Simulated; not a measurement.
An input:

Input:
```yaml
crystal:
  lattice:
    - [-1.9427982456, 1.9427982456, 5.0651857223]
    - [1.9427982456, -1.9427982456, 5.0651857223]
    - [1.9427982456, 1.9427982456, -5.0651857223]
  atoms:
    - { symbol: Nb, position: [0.2634988687, 0.2634988687, 0.0] }
    - { symbol: Nb, position: [0.0134988687, 0.5134988687, 0.5] }
    - { symbol: N, position: [0.2030804171, 0.7030804171, 0.5] }
    - { symbol: N, position: [0.4530804171, 0.4530804171, 0.0] }
    - { symbol: O, position: [0.0334107142, 0.0334107142, 0.0] }
    - { symbol: O, position: [0.7834107142, 0.2834107142, 0.5] }
kpoints:
  mp_grid: { grid: [10, 10, 10] }
basis: { xc_grid: 2 }
hamiltonian:
  xc: lda
  pseudopotentials: { kind: paw }
scf:
  occupations: { method: gaussian, width: 0.01 }
relax:
  f_tol: 0.002
  max_steps: 60
  cell: { stress_tol: 0.015 }
output: { eigenvalues: true }
```

**Question.** How many symmetry operations and irreducible k-points will the run report?

**Answer.** 8 operations, 102 of 1000 k-points.

**Question.** With a cutoff of 420 eV, how many plane waves at Γ?

**Answer.** 1517.

It took roughly 80 core-seconds on shared server cores.

Space group I4_1md. The first step of the workflow began from a Materials Project structure, measured or hypothetical; the Crystallography Open Database copy checked does not list it. COD files the formula under space group No. 14. Whether it is the stable phase at ambient conditions was not checked. The cell was relaxed with LDA under the symmetry of its start; whether a distortion lowers the energy is not shown. The run is not spin-polarised.

Potentials: the later of the program's two PAW sets.

The program is a plane-wave DFT code.
